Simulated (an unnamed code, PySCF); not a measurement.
### Question
Name substances whose values fall in all of these windows: orbital gap 6.6 to 10 eV (PBE0/def2-TZVPD, PySCF); atomisation energy 590 to 800 kcal/mol (CCSD(T)/CBS(cc-pVQZ,cc-pV5Z) + [CCSDT(Q) - CCSD(T)]/cc-pVDZ + core + X2C, the unnamed code).

### Answer
This is not unique; one that fits is 

```csv
substance,orbital gap,atomisation energy,conditions
C3H4 (SMILES C#CC),8.13 eV,705.3 kcal/mol,"gas phase, geometry B3LYP-D3(BJ)/def2-TZVP; electronic, to ground-state atoms. No spin-orbit coupling"
C3H4 (SMILES C=C=C),7.98 eV,703.9 kcal/mol,"gas phase, geometry B3LYP-D3(BJ)/def2-TZVP; electronic, to ground-state atoms. No spin-orbit coupling"
```

Stability and synthesis are not judged here.
